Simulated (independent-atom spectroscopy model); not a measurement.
Line intensities are computed for a thin foil, without absorption or detector efficiency. Only a fixed set of main lines is modelled (Kα, Kβ; from Sc Lℓ, Lη, Lα, Lβ1-4,6,15, Lγ1-3; from Gd Mα and Mβ, which are rough), and Siegbahn partners within 80 eV are merged at their weighted mean. Lines under 0.5 % are left out. Conditions: 200 keV beam, spectrum up to 20 keV.

Question: Every element of the compound shows at least one peak. Which elements are present, and in what ratio?

```csv
energy (keV),relative intensity
0.678,2.5
0.693,0.67
0.776,28.8
0.791,8.2
0.866,1.6
0.957,5.2
0.984,2.2
1.098,100.0
1.125,45.5
1.193,5.6
6.925,34.7
7.649,4.7
9.243,92.1
10.263,12.9
```

In this model the signal per atom, relative to the largest, is 1.00 for the peak at 6.925, 0.961 for the peak at 1.098.

Answer: Ga₃Co. Assignments: 0.678 Co Lℓ, 0.693 Co Lη, 0.776 Co Lα1,2, 0.791 Co Lβ1, 0.866 Co Lβ3,4, 0.957 Ga Lℓ, 0.984 Ga Lη, 1.098 Ga Lα1,2, 1.125 Ga Lβ1, 1.193 Ga Lβ3,4, 6.925 Co Kα1,2, 7.649 Co Kβ1,3, 9.243 Ga Kα1,2, 10.263 Ga Kβ1,3. Intensity over signal per atom gives Co 34.7/1.00 ≈ 35, Ga 100.0/0.961 ≈ 100, in the ratio 1 : 3.
